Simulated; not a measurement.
Relaxed-ion elastic tensor of MoW (rock salt, space group No. 225) in GPa (Voigt order), DFT-PBEsol with PAW potentials; density 13.37 g/cm³, 17.37 Å³ per atom.

```
 494  82.8  82.8   0.0   0.0   0.0
82.8   494  82.8   0.0   0.0   0.0
82.8  82.8   494   0.0   0.0   0.0
 0.0   0.0   0.0  -104   0.0   0.0
 0.0   0.0   0.0   0.0  -104   0.0
 0.0   0.0   0.0   0.0   0.0  -104
```

Is the crystal mechanically stable?

No: the smallest eigenvalue of C is -104 GPa.

Space group Fm-3m (rock salt). The start of the workflow was typed in or built on a structure type; neither database checked (COD, Materials Project) lists it. Whether it is the stable phase at ambient conditions was not checked. Symmetry was held in the PBEsol relaxation. At this level the phase is mechanically unstable. No spin polarisation was allowed. Its formation energy is positive at this level, so the cell may be metastable or incomplete. As this level gives no gap, shear constants depend on the k-mesh and smearing (Fermi–Dirac, 0.1 eV here). On the denser mesh and wider smearing of the elastic run this cell carries a stress of 0.3 GPa. Scalar-relativistic: spin–orbit coupling is off unless named, which matters more the heavier the elements.

Potentials: the earlier of the program's two PAW sets. The files were generated under PBE; for other functionals the program regenerates the frozen cores, and for LDA and PBEsol the local potential too.
